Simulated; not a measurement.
Simulated powder pattern, Cu Kα, λ = 1.54184 Å (kinematic, ideal powder, no thermal factors, no anomalous dispersion; the 30 strongest lines at most, above 1 %, up to 2θ = 90°):

```csv
2θ (°),I/Imax (%)
5.09,1.8
10.20,3.4
15.32,2.8
25.68,2.8
26.31,13
28.76,100
31.90,14
35.57,11
39.65,22
41.65,1.9
42.56,43
44.06,19
50.37,2.5
50.73,2.2
52.18,19
52.77,5.9
54.16,3.1
56.63,2.9
59.56,6.4
61.07,3.5
62.92,6.6
68.31,1.8
69.53,16
70.03,15
71.21,2.7
73.35,2.7
75.84,6.4
75.93,6.3
77.89,7.1
78.94,6.9
```

The pattern belongs to a structure relaxed with the unnamed program at the r²SCAN+D4 level (PAW).

Question: Which compound is it?
A) Ge2Sb2TeSe4, P-3m1 (Pearson symbol hP9)
B) Ge2Sb2Te5, P-3m1 (Pearson symbol hP9)
C) InSb, nearly rock salt
D) TiTe2, R3m (Ti on 3a, Te on 3a, Te on 3a)

Answer: B, Ge2Sb2Te5, P-3m1 (Pearson symbol hP9)

Question: Give the lattice parameters.

Answer: a = 4.248 Å, c = 17.348 Å.

The cell was relaxed with r²SCAN+D4 under the symmetry of its start. On an 8 × 8 × 2 k-mesh a pair of polar modes at Γ comes out imaginary (57i cm⁻¹). Such soft modes depend on the k-mesh in small-gap tellurides, so this alone doesn't show that the phase is unstable. Scalar-relativistic: spin–orbit coupling is off unless named, which matters more the heavier the elements.

Potentials: the earlier of the program's two PAW sets. The files were generated under PBE; for other functionals the program regenerates the frozen cores, and for LDA and PBEsol the local potential too.
